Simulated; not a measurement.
W$_{2}$CS$_{2}$:
```yaml
crystal:
  lattice:
    - [3.26608, 0.00000, 0.00000]
    - [-1.63304, 2.82851, 0.00000]
    - [0.00000, 0.00000, 37.00000]
  atoms:
    - { symbol: S, position: [0.33333, 0.66667, 0.42840] }
    - { symbol: W, position: [0.66667, 0.33333, 0.47166] }
    - { symbol: C, position: [0.00000, 0.00000, 0.50000] }
    - { symbol: W, position: [0.33333, 0.66667, 0.52834] }
    - { symbol: S, position: [0.66667, 0.33333, 0.57160] }
```
Free-standing layer in the xy plane with vacuum along z and no interaction between images.

Relaxed with r²SCAN+D4. Special points in fractions of this cell's reciprocal vectors: Γ (0.000, 0.000, 0.000); M (0.500, 0.000, 0.000); K (0.333, 0.333, 0.000).

**Question.** List the band energies nearest the Fermi level at these points for the unnamed program at the r²SCAN+D4 with spin–orbit coupling level (PAW).

**Answer.** In eV from the Fermi level; about four levels below and three above (degenerate sets whole), none deeper than 8.9 eV; points with the same levels are listed once.

```json
[
 {"k": "Γ", "below": "-0.79 -0.79 -0.67 -0.67", "above": "0.84 0.84 0.97 0.97"},
 {"k": "M", "below": "-3.10 -3.10 -2.34 -2.34", "above": "0.25 0.25 0.94 0.94"},
 {"k": "K", "below": "-0.68 -0.68 -0.42 -0.42", "above": "1.68 1.68 2.02 2.02"}
]
```

Space group P-3m1 (M2XT2 MXene (fcc sites)-type). The layer was typed in or built on a layer type; whether it exists free-standing was not checked. The r²SCAN+D4 relaxation kept the symmetry of its start; its stability against distortions is not shown here. No spin polarisation was allowed.

Potentials: the later of the program's two PAW sets.
